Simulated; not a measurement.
Relaxed-ion elastic tensor of Y (diamond, Fd-3m) in GPa (Voigt order), plane-wave PAW PBEsol; density 3.71 g/cm³, 39.84 Å³ per atom.

```
-19.0   29.6   29.6    0.0    0.0    0.0
 29.6  -19.0   29.6    0.0    0.0    0.0
 29.6   29.6  -19.0    0.0    0.0    0.0
  0.0    0.0    0.0   -131    0.0    0.0
  0.0    0.0    0.0    0.0   -131    0.0
  0.0    0.0    0.0    0.0    0.0   -131
```

Q: Is the crystal mechanically stable?

A: No: the smallest eigenvalue of C is -131 GPa.

The start of the workflow was typed in or built on a structure type; neither database checked (COD, Materials Project) lists it. It is not the phase usual at ambient conditions (space group No. 194). The PBEsol relaxation kept the symmetry of its start. At this level the phase is mechanically unstable. No spin polarisation was allowed. The volume moved by -24 % from the start of the relaxation. As this level gives no gap, shear constants depend on the k-mesh and smearing (Fermi–Dirac, 0.1 eV here).

Potentials: the earlier of the program's two PAW sets. The files were generated under PBE; for other functionals the program regenerates the frozen cores, and for LDA and PBEsol the local potential too.
